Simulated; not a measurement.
**Property card for two-dimensional Mo$_{2}$H$_{2}$NO$_{2}$**

Mo2H2NO2:
```
CELL_PARAMETERS angstrom
      3.02115     0.00000     0.00000
     -1.51058     2.61640     0.00000
      0.00000     0.00000    41.00000
ATOMIC_POSITIONS crystal
  H  0.00000 0.00000 0.41203
  O  0.00000 0.00000 0.43588
  Mo 0.66667 0.33333 0.47142
  N  0.00000 0.00000 0.50000
  Mo 0.33333 0.66667 0.52858
  O  0.00000 0.00000 0.56412
  H  0.00000 0.00000 0.58797
```
The layer is periodic in x and y and isolated along z.

Method: the unnamed program at the PBE level (PAW). Lattice and atoms are relaxed at this level; other levels are named.

### Structure

In-plane lattice: a = 3.021 Å
Distance between the outermost nuclei: 7.21 Å

### Electronic structure

* **Electronic character**: metallic
* **Work function**: 1.91 eV
* **Gap with spin–orbit coupling**: none

### Phonons

- Highest zone-centre frequency: 3500 cm⁻¹
- Dynamical stability at Γ: no clearly imaginary mode

Space group P-3m1 (M2XT2 MXene (hcp sites)-type). The layer was typed in or built on a layer type; whether it exists free-standing was not checked. The PBE relaxation kept the symmetry of its start. The workflow began spin-polarised and lost its moments. No Hubbard U is applied. As this level gives no gap, phonon frequencies hold no LO–TO term and depend on the k-mesh and smearing (Fermi–Dirac, 0.1 eV here). Spin–orbit coupling is left out wherever it is not named.

Potentials: the later of the program's two PAW sets.
